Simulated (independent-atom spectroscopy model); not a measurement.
CmPt₂: ion backscattering

Material: CmPt₂, density 19.093 g/cm³ (from a cell in the Crystallography Open Database). Calculated for a thin film: kinematic factor at the mean atomic weight, Rutherford cross section in the laboratory frame with L'Ecuyer screening, area = atoms × cross section. Energy loss, isotope splitting and nuclear resonances are left out, resolution is ideal, and atoms about as light as the ion give no peak.

Conditions: 3 MeV ⁷Li ions, scattering angle 170°.

```tsv
energy (keV)	assignment	relative intensity	kinematic factor	cross section (b/sr)
2601	Pt	100.0	0.8669	7.85
2680	Cm	75.4	0.8933	11.8
```

Q: How do the shares of the listed intensity compare with the atomic fractions?

A: Pt: 57.0 % of the intensity, 66.7 % of the atoms; Cm: 43.0 % of the intensity, 33.3 % of the atoms. The Rutherford cross section grows roughly as Z².
